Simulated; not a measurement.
ZrCl4 (P2/c), relaxed with LDA (plane waves, PAW): a = 6.1440 Å, b = 7.1468 Å, c = 6.0752 Å, α = γ = 90.00°, β = 109.18°.

| Quantity | Result |
|---|---|
| gap (eV) | 3.34 |
| ΔH_f (eV/atom) | -1.77 |
| electron conductivity mass (mₑ) | 2.4 |

The same phase is relaxed and computed with r²SCAN+D4 in the same code. What are the cell and these values now?

a = 6.365 Å, b = 7.477 Å, c = 6.278 Å, α = 90.00°, β = 108.90°, γ = 90.00°.

- gap (eV): 4.06
- ΔH_f (eV/atom): -2.03
- electron conductivity mass (mₑ): 5.2 (at another band minimum: the conduction band edge lies at k = (0.36, 0, -0.49) with LDA and at (0.5, 0.5, 0) with r²SCAN+D4, in fractional coordinates, so the two masses don't describe the same valley)

Standing as an ambient phase not checked: ZrCl4, P2/c (Zr on 2e, Cl on 4g, Cl on 4g). Weakly bound layers, chains or molecules computed without a dispersion correction, so cells and soft constants are ill determined: ZrCl4, P2/c (Zr on 2e, Cl on 4g, Cl on 4g) with LDA. All cells were relaxed under the symmetry of their starts (and spin orders); stability against distortions was not tested throughout. Named crystals with no word on spin ran without spin polarisation. Spin–orbit coupling is left out wherever it is not named.

Potentials: the earlier of the program's two PAW sets. The files were generated under PBE; for other functionals the program regenerates the frozen cores, and for LDA and PBEsol the local potential too.

The program is a plane-wave DFT code.

Formation energies count from the lowest solids of the elements computed at the same level, not from gases.
